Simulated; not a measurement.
Relaxed LaF3 (space group P6_3/mmc):

```yaml
crystal:
  lattice:
    - [4.07650, 0.00000, 0.00000]
    - [-2.03825, 3.53035, 0.00000]
    - [0.00000, 0.00000, 7.20695]
  atoms:
    - { symbol: La, position: [0.66667, 0.33333, 0.25000] }
    - { symbol: La, position: [0.33333, 0.66667, 0.75000] }
    - { symbol: F, position: [0.33333, 0.66667, 0.41900] }
    - { symbol: F, position: [0.66667, 0.33333, 0.58100] }
    - { symbol: F, position: [0.66667, 0.33333, 0.91900] }
    - { symbol: F, position: [0.33333, 0.66667, 0.08100] }
    - { symbol: F, position: [0.00000, 0.00000, 0.75000] }
    - { symbol: F, position: [0.00000, 0.00000, 0.25000] }
```

The atoms are displaced by Q × the pattern below (from a DFPT mode at Γ, largest move 1; Q in Å), at fixed cell. It is one choice among 2 degenerate patterns.

```csv
atom,x,y,z
F3,0.000,-1.000,0.000
F4,0.000,1.000,0.000
F5,0.000,-1.000,0.000
F6,0.000,1.000,0.000
```

Atoms not listed stay in place.

Computed with LDA (plane waves to 420 eV, PAW, scalar-relativistic). k mesh 9×9×5 (Γ-centred), Fermi-Dirac smearing 0.05 eV. LaF3 is run without spin polarisation. LaF3 was relaxed with its symmetry unable to fall. This is one of several known forms of LaF3; the measured ambient cells at hand have space group No. 165.

At one point of the scan the forces (eV/Å) are:

```tsv
atom	Fx	Fy	Fz
La1	0.000	0.053	0.009
La2	0.000	-0.053	-0.009
F3	0.000	0.482	-0.040
F4	0.000	-0.482	0.040
F5	0.000	0.700	-0.068
F6	0.000	-0.700	0.068
F7	0.000	0.038	0.005
F8	0.000	-0.038	-0.005
```

**Question.** Which point is it?
(A) Q = 0.180 Å
(B) Q = 0.150 Å
(C) Q = 0.120 Å
(D) Q = 0.090 Å

**Answer.** C, Q = 0.120 Å

(A displaced cell: forces are minus the slopes of the energy, force constants its curvatures, and phonons follow from these.)
